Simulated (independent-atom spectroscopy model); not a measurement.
# TbSi₂Ni₁₀: X-ray fluorescence

Material: TbSi₂Ni₁₀, density 8.769 g/cm³ (from a DFT-relaxed cell). Calculated with the Sherman equation for a thick sample under monochromatic light: primary fluorescence only, ideal detector. Only a fixed set of main lines is modelled (Kα, Kβ; from Sc Lℓ, Lη, Lα, Lβ1-4,6,15, Lγ1-3; from Gd Mα and Mβ, which are rough), and Siegbahn partners within 80 eV are merged at their weighted mean. Lines under 1 keV or 0.3 % are left out.

Conditions: 8.048 keV photons, incidence 45°, take-off 45° from the surface.

```tsv
energy (keV)	assignment	relative intensity	depth (μm)
5.546	Tb Lℓ	3.4	3.0
6.269	Tb Lα1,2	100.0	3.6
7.116	Tb Lβ6	1.2	4.3
7.367	Tb Lβ2,15	20.9	4.5
```

The depth is the 1/e sampling depth of each line in this geometry.

No peak is listed for Si, Ni: its lines are not excited, lie outside the range or fall under the cut.
